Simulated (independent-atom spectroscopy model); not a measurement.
Electron backscattering and penetration of ZnCdGa₄S₈

Material: ZnCdGa₄S₈, density 3.746 g/cm³ (from a DFT-relaxed cell). Simulated by single-scattering Monte Carlo in a thick homogeneous target (6000 tracks per energy, so values carry statistical noise): Dirac partial-wave elastic cross sections of free atoms and continuous slowing down by the Joy-Luo formula, without straggling or secondary electrons. Tracks are followed down to 3 % of the beam energy or 100 eV, whichever is larger.

Input settings:

```yaml
task: "sem"
elements: ["Zn", "Cd", "Ga", "S"]
counts: [1, 1, 4, 8]
density: 3.746   # g/cm^3
beam_energy: [5, 10, 20]   # keV
tilt: 0   # deg
```

Beam tilt 0° from the normal.

```
beam (keV)  backscatter coefficient  mean exit energy / beam energy  depth holding 99 % of tracks (nm)  median deposition depth (nm)  radius holding 90 % of exits (nm)
         5                     0.28                            0.68                                250                            81                                130
        10                     0.28                            0.68                                760                           250                                430
        20                     0.27                            0.68                               2400                           770                               1400
```

Run: 1.1 s of CPU time on 1 thread of Intel(R) Xeon(R) Processor @ 2.60GHz (shared host), peak memory 0.87 GiB.
